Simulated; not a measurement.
The relaxed structure here is a generated cell of Cd: the first start was made by placing the elements on the sites of a structure type, and the end was not matched to a known phase here, so it may be hypothetical. Known forms of Cd include space group No. 194.

One stationary structure of Cd. Space group R-3m (No. 166). Computed with r2SCAN (plane waves to 500 eV, PAW, scalar-relativistic).

```xyz
1
Lattice="2.3908 1.3803 1.1303 -2.3908 1.3803 1.1303 0.0000 -2.7607 1.1303" Properties=species:S:1:pos:R:3 pbc="T T T"
Cd     0.0000     0.0000     0.0000
```

```json
{
 "volume_per_atom": "22.38 Å³",
 "band_gap": "no gap (metallic)",
 "Density of states at the Fermi level": "about 0.26 states/eV/atom (0.05 eV Fermi–Dirac broadening, 18×18×18 k-mesh)",
 "shortest_distances": "Cd–Cd 2.98 Å",
 "k-mesh": "18×18×18"
}
```

No spin polarisation in the result.

The run could not lower the symmetry of its start; a shaken copy of this end point relaxes with r2SCAN to P-1 (No. 2) at a tolerance of 0.01 Å, Fmmm (No. 69) at 0.1 Å, 0.07 eV/atom lower. Stresses of up to 0.7 GPa remain in that lower cell, so its exact symmetry is not settled.
